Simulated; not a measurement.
Is this Cs3C stable against decomposition?

All numbers below come from DFT PBE, scalar-relativistic, plane waves, PAW. Settings: cutoff 420 eV, Γ-centred meshes spaced at most about 0.3 Å⁻¹, and about 0.25 Å⁻¹ or finer for metals (2π included), Gaussian smearing. Spin is collinear in cells that carry moments; the others ran without spin or lost their moments.

Energies over the elements count from the elements' standard structures at the same level, with no fitted energy shifts.

Temperature and zero-point effects are left out. In CsC8 P6/mmm an odd number of electrons in the primitive cell allows no gap without spin; a larger cell or a magnetic state could open one. The reference form of C is held partly by dispersion forces, which this level lacks. The magnetic state reached may not be the lowest.

The competitors are the elements and 1 reference phase of this chemical system (from databases or known types: CsC8), relaxed at the same level; some compounds that the Crystallography Open Database lists (CsC10) aren't among them, so the margin is a lower bound.

The candidate was reached from: Ta3Ru type (Fm-3m).

Space group Fm-3m (No. 225). a = 8.754 Å, b = 8.754 Å, c = 8.754 Å, α = 90.00°, β = 90.00°, γ = 90.00°
| atom | site | symmetry | x | y | z |
| --- | --- | --- | --- | --- | --- |
| Cs | 8c | -43m | 0.2500 | 0.7500 | 0.7500 |
| Cs | 4b | m-3m | 0.5000 | 0.0000 | 0.0000 |
| C | 4a | m-3m | 0.0000 | 0.0000 | 0.0000 |

Problem. Into what would it decompose?

Solution. Its formation energy is 1.420 eV/atom. The lowest competing mixture at this composition is this:

```csv
phase,space group,source,share of atoms,ΔE_f (eV/atom)
Cs,-,element,0.7188,-0.0025
CsC8,P6/mmm (No. 191),Materials Project,0.2812,-0.052
```

The lowest database cell of Cs (-0.0025) lies slightly below the reference, hence the non-zero entry.

The mixture lies at -0.016 eV/atom, and the candidate lies at least 1.44 eV/atom above it. The candidate matches no cell in the subsets of the Crystallography Open Database and the Materials Project at hand. A phase this far over the hull is unlikely to be made. It has the BiF3 (D0_3) type. It carries parallel moments up to 1.1 μB.
